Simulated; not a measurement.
A starting guess for Rh:

```xyz
1
Lattice="0.0000 1.9000 1.9000 1.9000 0.0000 1.9000 1.9000 1.9000 0.0000" Properties=species:S:1:pos:R:3 pbc="T T T"
Rh     0.0000     0.0000     0.0000
```

What pressure does PBEsol (plane waves, PAW) find here?

-4.5 GPa.

Cell and atoms are relaxed under the start's symmetry. What changes?

The volume shrinks by 1.6 % and the energy changes by -3 meV/atom; space group Fm-3m. Structure at the end of this first relaxation, on a 15×15×15 k-mesh:
```xyz
1
Lattice="0.0000 1.8899 1.8899 1.8899 0.0000 1.8899 1.8899 1.8899 0.0000" Properties=species:S:1:pos:R:3 pbc="T T T"
Rh     0.0000     0.0000     0.0000
```

The PBEsol relaxation kept the symmetry of its start. No spin polarisation was allowed.

Potentials: the later of the program's two PAW sets.
